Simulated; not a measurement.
Is this SiGe2 stable against decomposition?

Method: DFT PBE, scalar-relativistic, plane waves, PAW. All cells share a 420 eV cutoff and Γ-centred k meshes spaced at most about 0.3 Å⁻¹ (about 0.25 or finer for metals, 2π included). No spin polarisation.

Energies over the elements count from the elements' standard structures at the same level, with no fitted energy shifts.

These are static total energies at zero pressure.

The competitors are the elements and 3 reference phases of this chemical system (from databases or known types: Si7Ge, SiGe, SiGe2), relaxed at the same level; other known phases may be missing.

The candidate was reached from: Si and Ge ordered on hcp sites.

```cif
data_structure
_symmetry_space_group_name_H-M 'P-6m2'
_symmetry_Int_Tables_number 187
_cell_length_a 2.9623
_cell_length_b 2.9623
_cell_length_c 14.1292
_cell_angle_alpha 90.000
_cell_angle_beta 90.000
_cell_angle_gamma 120.000
_cell_volume 107.38
loop_
_atom_site_label
_atom_site_type_symbol
_atom_site_symmetry_multiplicity
_atom_site_Wyckoff_symbol
_atom_site_fract_x
_atom_site_fract_y
_atom_site_fract_z
_atom_site_occupancy
Si1 Si 2 i 0.66667 0.33333 0.33724 1
Ge1 Ge 2 h 0.33333 0.66667 0.82092 1
Ge2 Ge 1 d 0.33333 0.66667 0.50000 1
Ge3 Ge 1 e 0.66667 0.33333 0.00000 1
```

**Question.** Where does it stand against these competitors?

**Answer.** Not stable. Its formation energy is 0.440 eV/atom. The lowest competing mixture at this composition is this:

```
phase  space group   source  share of atoms  ΔE_f (eV/atom)
   Si            -  element          0.3333         -0.0007
   Ge            -  element          0.6667         -0.0032
```

The lowest database cells of Si (-0.0007) and Ge (-0.0032) lie slightly below the reference, hence the non-zero entries.

The mixture lies at -0.002 eV/atom, and the candidate lies 0.44 eV/atom above it. The candidate matches no cell in the subsets of the Crystallography Open Database and the Materials Project at hand. The margin is far too high for a likely synthesis.
